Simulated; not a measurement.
ZnCu₂SnS₄ in space group I-4 (No. 82; Pearson symbol tI16) under volume change, r²SCAN (plane waves, PAW), shape and atoms relaxed at each volume.

| V (Å³/atom) | E − E(relaxed) (meV/atom) | P (GPa) | gap on the k-mesh (eV) |
|---|---|---|---|
| 18.040 | ___ | ___ | ___ |
| 18.634 | 19.4 | 5.54 | 0.67 |
| 19.229 | 4.6 | 2.53 | 0.57 |
| 19.824 | 0.0 | 0.00 | 0.47 |
| 20.419 | 4.1 | -2.12 | 0.39 |
| 21.013 | ___ | ___ | ___ |
| 21.608 | 32.7 | -5.40 | 0.23 |

### Question
What belongs in the gaps?

### Answer

- 18.040, E − E(relaxed) (meV/atom): 46.4
- 18.040, P (GPa): 9.11
- 18.040, gap on the k-mesh (eV): 0.77
- 21.013, E − E(relaxed) (meV/atom): 15.3
- 21.013, P (GPa): -3.91
- 21.013, gap on the k-mesh (eV): 0.31

### Question
What does a third-order Birch–Murnaghan fit give for V₀, B₀ and B′?

### Answer
V₀ = 19.82 Å³/atom, B₀ = 77.1 GPa, B′ = 4.8.

### Question
How does the gap respond to pressure near equilibrium?

### Answer
dE_g/d ln V ≈ -3.0 eV, so dE_g/dP = −(dE_g/d ln V)/B₀ ≈ 39 meV/GPa (for the gap sampled on this mesh).

The r²SCAN relaxation kept the symmetry of its start. No spin polarisation was allowed. Scalar-relativistic: spin–orbit coupling is off unless named, which matters more the heavier the elements.

Potentials: the later of the program's two PAW sets.
